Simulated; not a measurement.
## Notes on V₃Fe

```
CELL_PARAMETERS angstrom
3.88654 0.00000 0.00000
0.00000 3.88654 0.00000
0.00000 0.00000 3.88654
ATOMIC_POSITIONS crystal
V 0.00000 0.50000 0.50000
V 0.50000 0.00000 0.50000
V 0.50000 0.50000 0.00000
Fe 0.00000 0.00000 0.00000
```

Single point with PBE, no spin polarisation. Cutoff 420 eV, PAW datasets, 9×9×9 Γ-centred k mesh, fermi-dirac filling (width 0.1 eV).

Q: Which element gives electrons and which takes them?

A: Bader charges in e: V +0.34, Fe -1.03. In the mean V gives up most and Fe takes most.

Q: Describe some of the short contacts.

A: V–V at 2.75 Å: least valence density 0.24 e/Å³ and ELF 0.27 there. V–Fe at 2.75 Å: least valence density 0.25 e/Å³ and ELF 0.29 there. Both are smooth PAW fields, read partly inside the augmentation spheres.

Q: Is there a gap?

A: It is a metal, with about 8.5 states/eV a cell as the mean within 0.25 eV of the Fermi level, mostly V d (66 %) and Fe d (27 %).

Q: What is the formation energy?

A: 0.29 eV an atom against the elements' usual phases (free molecules for gases, crystals otherwise, with no correction for O₂ or N₂), so at this geometry it isn't bound against them. Relaxing would lower it.

Q: Is the cell too large or too small?

A: The pressure is -19.9 GPa (compression positive), so with the atoms held at these fractions the cell would first shrink.

Origin: a known structure type with other elements, at an estimated volume, so it need not be a known compound. Caveats: no spin polarisation, so a magnetic state may lie lower; atoms or cell far from equilibrium.

Time and hardware: the run behind this (4 atoms in its input) took 29 s (wall time) on one thread (processor not recorded). The program was a development build.
